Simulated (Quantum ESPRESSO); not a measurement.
# Electric field gradients in CaC2 (changed cell)

```
CaC2
1.0
   -1.91496     1.91496     3.26615
    1.91496    -1.91496     3.26615
    1.91496     1.91496    -3.26615
Ca C
1 2
Direct
  0.00000   0.00000   0.00000
  0.59665   0.59665   0.00000
  0.40335   0.40335   0.00000
```
The cell was made here from a computed Materials Project entry: strained by +2 % along the unique axis and by -1 % across it, atoms relaxed (PBE without dispersion, pw.x of a modified build of Quantum ESPRESSO, symmetry kept). The parent is CaC2 in I4/mmm; whether this form has been observed was not checked. Stability against distortions was not tested.

Computed: field gradients by the PAW reconstruction of the field gradient on a scalar-relativistic PBE ground state (Quantum ESPRESSO, JTH datasets), 20 Ha, k-mesh 8×8×8 through Γ.

```json
[
 {"site": "Ca (atom 1)", "site symmetry": "4/mmm", "Vzz (a.u.)": "-0.263", "η_Q": "0.00", "∣C_Q∣ (MHz)": "2.52 (⁴³Ca)"},
 {"site": "C (atoms 2, 3)", "site symmetry": "4mm", "Vzz (a.u.)": "-0.779", "η_Q": "0.00", "∣C_Q∣ (MHz)": "–"}
]
```

Quadrupole moments taken as inputs (sizes, barn, from the tables of PySCF and pymatgen): ⁴³Ca 0.0408.

Principal values are ordered |Vxx| ≤ |Vyy| ≤ |Vzz|, η = (Vxx − Vyy)/Vzz, and C_Q = eQVzz/h is given by its size. Cores are frozen. Against all-electron runs on small test molecules, this scheme's |Vzz| missed by +9 % on C. Ca had no test against all-electron runs.
